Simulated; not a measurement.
ScCuS2 (space group P3m1)

```cif
data_CuS2Sc
_chemical_formula_sum 'Sc1 Cu1 S2'
_space_group_name_H-M_alt 'P3m1'
_space_group_IT_number 156
_space_group_name_Hall 'P 3 -2"'
_cell_length_a 3.69934
_cell_length_b 3.69934
_cell_length_c 5.90894
_cell_angle_alpha 90.000
_cell_angle_beta 90.000
_cell_angle_gamma 120.000
loop_
_atom_site_label
_atom_site_type_symbol
_atom_site_symmetry_multiplicity
_atom_site_Wyckoff_symbol
_atom_site_fract_x
_atom_site_fract_y
_atom_site_fract_z
_atom_site_occupancy
Sc1 Sc 1 a 0.00000 0.00000 0.00458 1
Cu1 Cu 1 b 0.33333 0.66667 0.39672 1
S1 S 1 c 0.66667 0.33333 0.26486 1
S2 S 1 b 0.33333 0.66667 0.77663 1
```

The relaxed cell is deformed in two ways at once: its volume V is scaled, and at that volume it is stretched along z (the c axis of the conventional cell) so that c/a changes. Fractional atomic positions are held.

All values below come from PBEsol (plane waves to 420 eV, PAW, scalar-relativistic). k mesh 10×10×6 (Γ-centred), Fermi-Dirac smearing 0.05 eV. Energies are smeared free energies. As the atoms are clamped, bonds stretch with the cell, which overstates energies and stresses. ScCuS2 is run without spin polarisation. ScCuS2 was relaxed with its symmetry unable to fall.

Changes of ΔE (kJ/mol of atoms) from the point V/V₀ = 1.000, (c/a)/(c/a)₀ = 1.000 when one coordinate moves alone (two changes are said to add if the coupling is within 5 % of the smaller one, nearly so within 20 %):

```
point                               change
----------------------------------  ------
V/V₀ = 1.000, (c/a)/(c/a)₀ = 0.960   0.815
V/V₀ = 1.000, (c/a)/(c/a)₀ = 0.980   0.198
V/V₀ = 0.920, (c/a)/(c/a)₀ = 1.000   3.929
V/V₀ = 0.960, (c/a)/(c/a)₀ = 1.000   0.910
V/V₀ = 1.040, (c/a)/(c/a)₀ = 1.000   0.791
V/V₀ = 1.080, (c/a)/(c/a)₀ = 1.000   2.956
V/V₀ = 1.000, (c/a)/(c/a)₀ = 1.020   0.187
V/V₀ = 1.000, (c/a)/(c/a)₀ = 1.040   0.730
```

Q: What is the change at V/V₀ = 0.960, (c/a)/(c/a)₀ = 1.020, where both move, and how far is it from the sum?

A: The sum of the single changes is 0.910 + (0.187) = 1.097; the calculation gives 1.112, so the coupling contributes 0.015 (under 20 % of the smaller single change, nearly additive).

Q: Do the two effects add at V/V₀ = 1.080, (c/a)/(c/a)₀ = 0.960? Give the computed change.

A: The sum of the single changes is 2.956 + (0.815) = 3.771; the calculation gives 3.693, so the coupling contributes -0.078 (under 20 % of the smaller single change, nearly additive).

Q: Do the two effects add at V/V₀ = 0.960, (c/a)/(c/a)₀ = 1.040? Give the computed change.

A: The sum of the single changes is 0.910 + (0.730) = 1.640; the calculation gives 1.691, so the coupling contributes 0.051 (under 20 % of the smaller single change, nearly additive).

(Under strain, the slope of the energy per volume gives the stress and its curvature an elastic modulus.)
